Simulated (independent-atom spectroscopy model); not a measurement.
## Angle-resolved photoemission from 0.48 nm GaP on Al₂O₃

Calculated: angle-resolved photoelectron peak ratio of a uniform film on a substrate, with effective attenuation lengths from TPP-2M inelastic mean free paths (nominal band gaps) corrected for elastic scattering by the single-scattering albedo, Dirac-Hartree-Slater cross sections, magic-angle geometry in the dipole approximation. Angles are from the surface normal. Film GaP (3.94 g/cm³) on Al₂O₃ (3.95 g/cm³), photon energy 1253.6 eV, peaks Ga 3p3/2 (film) and O 1s (substrate).

Attenuation lengths: 2.19 nm for the film peak in the film, 1.47 nm for the substrate peak in the film and 1.62 nm in the substrate.

The ratio is R = R∞·[1 − exp(−d/(L_f cos θ))]/exp(−d/(L_s cos θ)), with L_f and L_s the first two lengths and R∞ = 0.3079 the ratio of the bulk signals, which holds the third.

```
emission angle (°)  film/substrate ratio
                 0                0.0840
                10                0.0856
                20                0.0907
                30                 0.100
                40                 0.117
                45                 0.130
                50                 0.148
                55                 0.173
```
